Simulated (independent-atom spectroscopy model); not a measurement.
## KScS₂O₈: microprobe k-ratios

Material: KScS₂O₈, density 2.453 g/cm³ (from a DFT-relaxed cell). Simulated microprobe data: single-scattering Monte Carlo (8000 tracks, Dirac elastic cross sections, Joy-Luo stopping), k-ratios against notional pure-element standards, absorption on the way out, no fluorescence or Coster-Kronig feeding. H to Be give no line. Absorption of lines under 1 keV comes from tables that are poor there, so their k-ratios are uncertain by tens of per cent; lines near an edge of the matrix are ill-defined too.

Input settings:

```yaml
task: "epma"
elements: ["K", "Sc", "S", "O"]
counts: [1, 1, 2, 8]
density: 2.453   # g/cm^3
beam_energy: 20.0   # keV
take_off_angle: 40   # deg
```

Beam 20 keV at normal incidence, take-off angle 40°.

```
 line  mass share (%)  k-ratio  k / mass fraction  escaping fraction  mean depth (nm)
 K Kα            14.2    0.120               0.85               0.85             1100
Sc Kα            16.3    0.134               0.82               0.88             1100
 S Kα            23.2    0.208               0.90               0.82             1200
 O Kα            46.3   0.0830               0.18               0.09             1300
```

Run: 0.98 s of CPU time on 1 thread of Intel(R) Xeon(R) Processor @ 2.60GHz (shared host), peak memory 0.87 GiB. The time includes the standards where they had not yet been cached.
